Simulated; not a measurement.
## Stress against strain in P

```xyz
1
Lattice="4.2729 0.0000 0.0000 0.0000 4.2729 0.0000 0.0000 0.0000 4.3780" Properties=species:S:1:pos:R:3 pbc="T T T"
P     0.0000    0.0000    0.0000
```

The geometry is COD entry 1534547, unchecked; take it as a test cell.

Method: DFT, PBEsol, all-electron LAPW, scalar-relativistic.

Settings: a Γ-centred 10×10×9 k mesh, Fermi–Dirac smearing of 0.08 eV, basis error target 0.25 meV/atom, no spin polarisation.

The strain is applied along the Cartesian axes of the cell as listed (the other components stay zero). Fractional coordinates are held (clamped ions).

σ is the change of stress from the unstrained cell, whose pressure is -3.78 GPa (positive in compression); in σ tension is positive, so slopes are stress–strain coefficients at that pressure. In a metal the k mesh adds noise.

Only quantities that a quadratic follows smoothly over the whole series are listed; rougher ones are left out.

```
εxx = εyy  σzz (GPa)  σxx (GPa)
  -0.0200       0.10       0.51
   0.0000       0.00       0.00
   0.0100      -0.05      -0.24
   0.0200      -0.10      -0.46
```

Question: Fit the series and read off the stiffness at zero strain.

Answer: Least-squares fits y = p0 + p1 x + p2 x² to the rows give σzz (GPa): p1 = -5, p2 = 2.6e-14; σxx (GPa): p1 = -24.3, p2 = 66. So C13 + C23 = -5 GPa and C11 + C12 = -24 GPa, for these axes.

Question: One run, at εxx = εyy = -0.0100, is withheld. Predict its row.

Answer: The fits give 0.05, 0.25; the run gave 0.05, 0.25.

Time and hardware: 5 timed runs behind this took 4.4 to 6.8 s of wall time each (median 4.5 s), on one thread of Arm Neoverse V2 or Intel Xeon Platinum 8488C (Sapphire Rapids). Launch command: `dft run input.yaml --threads 1 --pin off --max-ram 3072MiB --backend cpu --events-out ev --progress --plain --runs-dir out`. The hosts were shared with other jobs. The program was a development build.
